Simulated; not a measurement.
EuZn₂Si₂ in space group I4/mmm (No. 139; Eu on 2a, Zn on 4d, Si on 4e), DFT-r²SCAN with PAW potentials, all energies at zero smearing, with the estimated change up to a 700 eV cutoff added, with one set of potentials and settings (totals compare only within such a set). Cell of 5 atoms (1 Eu, 2 Zn, 2 Si): -16711.780 eV.

```json
[
 {"element": "Eu", "reference phase": "P6_3/mmc, 2 atoms in the cell, spin-polarised", "E (eV/atom)": "-8780.2119"},
 {"element": "Zn", "reference phase": "P6_3/mmc, 2 atoms in the cell", "E (eV/atom)": "-3325.6729"},
 {"element": "Si", "reference phase": "Fd-3m, 2 atoms in the cell", "E (eV/atom)": "-639.0667"}
]
```

Formation energy per atom, worked out: (-16711.780 − 1×(-8780.2119) − 2×(-3325.6729) − 2×(-639.0667))/5 = -0.418 eV/atom (-40 kJ per mol of atoms), at 0 K, without zero-point energy or fitted corrections.

The workflow started from a Materials Project entry (that database holds measured and hypothetical structures alike); the Crystallography Open Database copy checked does not list it. Its standing as an ambient phase is unchecked. The r²SCAN relaxation kept the symmetry of its start; its stability against distortions is not shown here. Magnetic state: ferromagnetic, the only order run, not a proven ground state. The cell computed holds one magnetic atom, so no antiferromagnetic order was within reach. Caveat: open 4f shells can settle in a state that is not the lowest. Other orbital occupations within this spin state were not tried. No Hubbard U is applied. The references are the lowest solids computed at this level, not always the standard phases. Scalar-relativistic: spin–orbit coupling is off unless named, which matters more the heavier the elements.

Potentials: the later of the program's two PAW sets.
